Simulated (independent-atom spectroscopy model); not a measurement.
X-ray reflectivity of Nb₂O₅ / GaN

Calculated: specular X-ray reflectivity by Parratt recursion with Névot-Croce roughness and Henke factors; no beam divergence or background; θ is the grazing angle of incidence, not 2θ. Photon energy 10000 eV; layers from the top.

| layer | density (g/cm³) | thickness (nm) | roughness of its top (nm) |
| --- | --- | --- | --- |
| Nb₂O₅ | 4.08 | 12.2 | 0.77 |
| GaN | 6.15 | substrate | 0.16 |

(θ (°), log₁₀ R): (0.100, -0.01), (0.150, -0.02), (0.200, -0.04), (0.250, -0.15), (0.300, -1.42), (0.350, -1.44), (0.400, -1.85), (0.450, -2.59), (0.500, -3.27), (0.550, -2.83), (0.600, -2.75), (0.650, -2.95), (0.700, -3.45), (0.750, -4.48), (0.800, -4.07), (0.850, -3.70), (0.900, -3.71), (0.950, -3.99), (1.000, -4.69), (1.050, -6.17), (1.100, -4.68), (1.150, -4.43), (1.200, -4.50), (1.250, -4.84), (1.300, -5.55), (1.350, -5.65), (1.400, -5.17), (1.450, -5.05), (1.500, -5.16), (1.550, -5.46), (1.600, -5.77), (1.650, -5.73), (1.700, -5.58), (1.750, -5.56), (1.800, -5.67), (1.850, -5.84), (1.900, -5.96), (1.950, -5.95), (2.000, -5.93), (2.050, -5.96)

The reflectivity stays below one half from 0.3° on. Away from its ends the grid shows 6 minima deeper than 0.02 in log₁₀ R, and log₁₀ R is -6.0 at 2.05°.
